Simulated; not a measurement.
The relaxed structure here is a generated cell of Pd: the first start was made by placing the elements on the sites of a structure type, and the end was not matched to a known phase here, so it may be hypothetical. Known forms of Pd include space group No. 225.

A relaxed structure of Pd. Level of theory: PBEsol (plane waves to 420 eV, PAW, scalar-relativistic).

```cif
data_Pd2
_chemical_formula_sum 'Pd2'
_space_group_name_H-M_alt 'P 1'
_space_group_IT_number 1
_cell_length_a 2.72244
_cell_length_b 2.72244
_cell_length_c 4.55617
_cell_angle_alpha 90.000
_cell_angle_beta 90.000
_cell_angle_gamma 120.000
loop_
_space_group_symop_operation_xyz
  'x, y, z'
loop_
_atom_site_label
_atom_site_type_symbol
_atom_site_fract_x
_atom_site_fract_y
_atom_site_fract_z
_atom_site_occupancy
Pd1 Pd 0.33333 0.66667 0.75000 1
Pd2 Pd 0.66667 0.33333 0.25000 1
```

Problem. Find the space group and the Wyckoff positions (tolerance 0.01 Å).

Solution. Space group P6₃/mmc (No. 194); a = 2.7224 Å, b = 2.7224 Å, c = 4.5562 Å, α = 90.00°, β = 90.00°, γ = 120.00°

```csv
atom,site,symmetry,x,y,z
Pd,2d,-6m2,0.6667,0.3333,0.2500
```

This is the hcp (Mg type).

Problem. Give the shortest distances between elements (the closest pairs, up to four, under 3.6 Å).

Solution. Pd–Pd 2.72 Å.

| Property | Result |
|---|---|
| Volume per atom | 14.62 Å³ |
| Band gap | zero (metallic) |
| Density of states at the Fermi level | about 2.6 states/eV/atom (0.05 eV Fermi–Dirac broadening, 20×20×10 k-mesh) |

No spin polarisation in the result. A magnetic state may lie lower.

The run could not lose the symmetry of its start, so the end can be a saddle point.

It was reached from a disturbed copy of a I4/mmm (No. 139) cell (AFLOW prototype A_tI2_139_a (A_a)), against which it lies -0.01 eV/atom.
